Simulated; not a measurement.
A short materials screen. The figure of merit zT = S²σT/(κ_e + κ_L) asks for a large power factor and a small lattice thermal conductivity.

The reference row is Si. n-type doping of 1e19 cm⁻³, T = 300 K, cubic crystals. Assumed for all rows: τ = 10 fs, κ_L = 5 times the amorphous limit, Lorenz number 2.0×10⁻⁸ WΩ/K².

Methods, by column: gap, Seebeck coefficient, power factor at 10 fs: r²SCAN, rigid bands, constant relaxation time, 300 K; conductivity mass, dilute limit: r²SCAN, conductivity mass at 300 K from full bands, harmonic mean over directions; summed sound speed, volume per atom: r²SCAN, elastic tensor and relaxed cell. Band-transport values of all rows: cell and atoms relaxed with PBEsol.

Runs started from generated or typed cells of the structure named: YN (for some of its values); GaAs (for some of its values); ZnSe (for some of its values); GaN (for some of its values); 3C-SiC (for some of its values); Si (for some of its values). Spin–orbit coupling is left out unless named; in separate runs it moves the gap by GaAs −0.10 eV (r²SCAN), ZnSe −0.12 eV (r²SCAN); it moves the gap of YN, GaN by under 0.05 eV.

| crystal | E_g (eV) | S (μV/K) | power factor at 10 fs (μW/(cm·K²)) | conductivity mass, dilute limit (mₑ) | v_l + 2v_t (km/s) | V (Å³/atom) |
|---|---|---|---|---|---|---|
| YN (rock salt) | 0.54 | −238 | 7.29 | 0.22 | 17.1 | 14.67 |
| GaAs (zinc blende) | 1.00 | −46 | 0.691 | 0.060 | 11.1 | 22.74 |
| ZnSe (zinc blende) | 1.94 | −83 | 1.31 | 0.14 | 9.3 | 22.73 |
| GaN (zinc blende) | 2.17 | −106 | 1.64 | 0.18 | 16.1 | 11.37 |
| 3C-SiC | 1.71 | −248 | 5.84 | 0.30 | 28.3 | 10.33 |
| Na2S (anti-fluorite) | 3.10 | −161 | 2.25 | 0.32 | 12.0 | 23.00 |
| Si (diamond type), reference | 0.76 | −308 | 9.45 | 0.28 | 19.9 | 20.17 |

Working rules: power factor = value at 10 fs × τ/10 fs; σ = power factor/S²; κ = 5 × 0.5567 (v_l + 2v_t)/V^(2/3) + LσT, with LσT = 6.0×10⁻⁴ σ; zT = 0.03 × power factor/κ in these units.

Task: Work out power factor, σ, κ and zT for GaN.

Result: 
1. power factor: 1.64 × 10/10 = 1.640 μW/(cm·K²)
2. σ = 10⁶ × 1.640/(−106)² = 146.0 S/cm
3. κ = 5 × 0.5567 × 16.1/11.37^(2/3) + 6.0×10⁻⁴ × 146.0 = 8.951 W/(m·K)
4. zT = 0.03 × 1.640/8.951 = 0.005

Task: Put the candidates in order of zT, highest first.

Result: The same steps for every row:

```tsv
crystal	power factor (μW/(cm·K²))	σ (S/cm)	κ total (W/(m·K))	zT
YN (rock salt)	7.290	128.7	8.020	0.027
GaAs (zinc blende)	0.6910	326.6	4.045	0.005
ZnSe (zinc blende)	1.310	190	3.340	0.012
GaN (zinc blende)	1.640	146.0	8.951	0.005
3C-SiC	5.840	94.95	16.665	0.011
Na2S (anti-fluorite)	2.250	86.80	4.182	0.016
Si (diamond type), reference	9.450	99.62	7.535	0.038
```

Ranking by zT, highest first: Si (0.038 ± 0.0069), YN (0.027 ± 0.0049), Na2S (0.016 ± 0.0029), ZnSe (0.012 ± 0.0021) ≈ 3C-SiC (0.011 ± 0.0019), GaAs (0.005 ± 0.00090) ≈ GaN (0.005 ± 0.00097). The ± follows from allowances picked for this note (Seebeck coefficient 5 %, power factor at 10 fs 15 %, summed sound speed 3 %, volume per atom 1 %, 10 % for the model), carried to first order and added in quadrature; ≈ joins neighbours closer than their two ± added in quadrature. 0 of the 6 others clearly beat the reference on this figure.

Task: How does power factor vary with conductivity mass, dilute limit across these crystals?

Result: The usual expectation is that power factor falls with conductivity mass, dilute limit (at equal τ and density, conductivity goes as 1/m, while S grows only with the logarithm of the density of states; many light valleys give both). These rows show the reverse (rank correlation 0.68 over 7 rows).

τ and κ_L are assumptions, so zT ranks band structures and softness and predicts no measured value: such a κ_L supposes heavy alloying or nanostructuring, and stiff single crystals conduct many times more. Whether the doping can be reached is untested. Where several phases of a formula are at hand, those over 0.1 eV/atom above the lowest were not drawn (by r²SCAN where it compared them, else by the largest value; a layered or molecular lowest phase counts only with a dispersion term); other phases could lie lower still. Rows were sampled with a lean to familiar crystals, related or not, whatever their agreement with measurement; tables with many equal figures were not kept. Limits of the draw: cubic crystals, gap of 0.15 to 3.5 eV, |S| over 40 μV/K, heavy elements only with spin–orbit coupling; no unfamiliar magnets, and cubic perovskites only if shown or known to be stable. As a rule kept out of such tables: 4f compounds, open-shell compounds run without a Hubbard term, cells found unstable in the tests at hand, cells close to a higher symmetry, and runs set to a pressure or over 12 % in volume from the crystal's fullest run.
